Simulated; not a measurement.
W2C in space group P-3m1 (No. 164; C on 1a, W on 2d) under volume change, the unnamed program at the r²SCAN level (PAW), shape and atoms relaxed at each volume.

```json
[
 {"V (Å³/atom)": "11.368", "E − E(relaxed) (meV/atom)": "121.5", "P (GPa)": "37.73"},
 {"V (Å³/atom)": "11.743", "E − E(relaxed) (meV/atom)": "51.1", "P (GPa)": "22.93"},
 {"V (Å³/atom)": "12.118", "E − E(relaxed) (meV/atom)": "12.2", "P (GPa)": "10.63"},
 {"V (Å³/atom)": "12.493", "E − E(relaxed) (meV/atom)": "0.0", "P (GPa)": "0.00"},
 {"V (Å³/atom)": "12.867", "E − E(relaxed) (meV/atom)": "11.0", "P (GPa)": "-9.17"},
 {"V (Å³/atom)": "13.242", "E − E(relaxed) (meV/atom)": "(withheld)", "P (GPa)": "(withheld)"},
 {"V (Å³/atom)": "13.617", "E − E(relaxed) (meV/atom)": "(withheld)", "P (GPa)": "(withheld)"}
]
```

### Question
Some entries are withheld; supply them.

### Answer

- 13.617, E − E(relaxed) (meV/atom): 89.1
- 13.617, P (GPa): -23.41
- 13.242, E − E(relaxed) (meV/atom): 41.8
- 13.242, P (GPa): -16.88

### Question
What does a third-order Birch–Murnaghan fit give for V₀, B₀ and B′?

### Answer
V₀ = 12.49 Å³/atom, B₀ = 327 GPa, B′ = 4.3.

The cell was relaxed with r²SCAN under the symmetry of its start; of distortions, only those at the zone centre were tested. The run is not spin-polarised. Scalar-relativistic: spin–orbit coupling is off unless named, which matters more the heavier the elements.

Potentials: the later of the program's two PAW sets.
